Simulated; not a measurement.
CdFe2: forces and stress

Structure: CdFe2 in a generated model structure, strained or displaced out of its symmetry, 3 atoms, 21.83 Å³ an atom.

Lattice vectors (Å):
```
 3.6995 -0.0366 -0.0182
-1.8814  3.0038 -0.0835
-0.0298 -0.1745  5.9371
```

```
atom       x       y  z (fractional)
 Cd1  0.1032  0.3874          0.7320
 Fe2  0.4085  0.0747          0.9753
 Fe3  0.7816  0.7970          0.5421
```

Calculated by all-electron LAPW (development build of 0.2): PBE, scalar-relativistic, point nuclei, basis target 0.025 meV an atom. Sampling: 3×3×1 Γ-centred k-points, Fermi–Dirac smearing of 0.15 eV. Collinear spin, started from 0, 4, 4 μB on the atoms as listed. With so few k-points the values aren't converged over the zone. The magnetic state is the lowest met from this start; another order may lie lower. Atoms are numbered as listed.

(1) Predict forces, stress and pressure. Where do the moments end?

Results:

(1) 
```tsv
atom	Fx (eV/Å)	Fy (eV/Å)	Fz (eV/Å)
Cd1	-0.915	6.219	3.835
Fe2	0.566	0.566	1.608
Fe3	0.349	-6.784	-5.442
```

Stress tensor (GPa, compression positive), pressure 16.61 GPa:
```
 2.87  0.93  0.99
 0.93 34.78 19.27
 0.99 19.27 12.17
```

Absolute spin moment 6.00 μB a cell, net 5.14; in the spheres Fe2 2.69, Fe3 2.51.

Cost: the PBE single point behind this (3 atoms in its input) took 5.1 min of wall time on one thread (processor not recorded). Command: `dft run in.yaml --backend cpu --pin off --plain --threads 1 --events-out e.ndjson --runs-dir o`. The host was shared with other jobs.
